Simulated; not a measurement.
## CuI: ideal shear of a crystal plane

These are results of DFT PBE, scalar-relativistic, plane waves, PAW, not measurements. The runs took a 420 eV cutoff, a Γ-centred 5×6×3 mesh and Gaussian smearing (0.05 eV). No spin polarisation. Energies are free energies at this smearing, counted from the undisturbed cell; pressure is positive in compression.

The undisturbed cell (relaxed at this level):

```yaml
crystal:
  lattice:
    - [-0.00231, 0.00000, -6.07896]
    - [-4.29889, 0.00000, 0.00161]
    - [0.00000, 8.59773, 0.00000]
  atoms:
    - { symbol: Cu, position: [0.73183, 0.53662, 0.37504] }
    - { symbol: Cu, position: [0.23183, 0.03662, 0.12496] }
    - { symbol: Cu, position: [0.73172, 0.53628, 0.87498] }
    - { symbol: Cu, position: [0.23172, 0.03628, 0.62502] }
    - { symbol: I, position: [0.98180, 0.03657, 0.37498] }
    - { symbol: I, position: [0.48180, 0.53657, 0.12502] }
    - { symbol: I, position: [0.98174, 0.03633, 0.87501] }
    - { symbol: I, position: [0.48174, 0.53633, 0.62499] }
```

The cut lies on the cell's a–b face, a (0 -1 0) plane (indices in the standard cell, whose axes needn't be the Cartesian ones shown) of area 26.13 Å², between layers 2.15 Å apart. Vector c is tilted by f times 1·a + 0·b (length 6.079 Å) with the atoms' Cartesian places fixed: one unrelaxed fault a cell. The traction is dγ/du, the slope of γ against the slip u in Å.

```csv
f,γ (mJ/m²),traction (GPa)
0.0000,0,0.0
0.1000,281,8.9
0.2000,953,11.3
0.4000,1632,1.6
0.6000,1633,-1.6
0.8000,953,-11.4
```

Problem. Read off the first barrier and the stress needed to climb it, and compare with Frenkel's sinusoid.

Solution. The traction changes sign between f = 0.400 and 0.600, so by linear interpolation the first maximum lies at f = 0.501, a slip of 3.04 Å, with γ ≈ 1682 mJ/m², which stands in for the unstable fault energy γ_us, and the steepest sampled slope before it is 11.3 GPa. A sinusoid γ = γ_us sin²(πu/λ) with its maximum there has λ = 6.09 Å and a largest slope πγ_us/λ = 8.7 GPa (1 mJ/m² per Å = 0.01 GPa).

Problem. Is there a metastable fault on this line?

Solution. Apart from points where γ returns to about zero, no local minimum shows among the samples, so at this sampling the line offers no fault for a dislocation to split on; a fault can still lie off the line.

The cut is rigid; relaxing the faces lowers these energies and usually the stresses.

Cost: 6 runs of about 8.4 core-minutes in all, on AMD EPYC 7B13 (Zen 3) (shared hosts).